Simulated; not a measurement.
Ca$_{3}$PN:
```
Ca3PN
1.0
    4.69929     0.00000     0.00000
    0.00000     4.69929     0.00000
    0.00000     0.00000     4.69929
Ca P N
3 1 1
Direct
  0.50000   0.00000   0.50000
  0.00000   0.50000   0.50000
  0.50000   0.50000   0.00000
  0.00000   0.00000   0.00000
  0.50000   0.50000   0.50000
```

Relaxed with r²SCAN. 

### Question
HSE06 on this cell (PAW) gives a gap of 1.63 eV. What does r²SCAN give?

### Answer
1.14 eV.

Cost on shared cores: the r²SCAN run (SCF on a 6×6×6 mesh, then bands and DOS) very roughly 50 core-seconds, the HSE06 run (SCF on 4×4×4, then a few points) very roughly 2.6 core-minutes; the tasks are unlike.

Space group Pm-3m (anti-perovskite). The workflow started from a Materials Project entry (that database holds measured and hypothetical structures alike); the Crystallography Open Database files this formula in space group No. 221, but the cells were not matched. Its standing as an ambient phase is unchecked. Symmetry was held in the r²SCAN relaxation; whether a distortion lowers the energy is not shown.

Potentials: the later of the program's two PAW sets.

The program is a plane-wave DFT code.
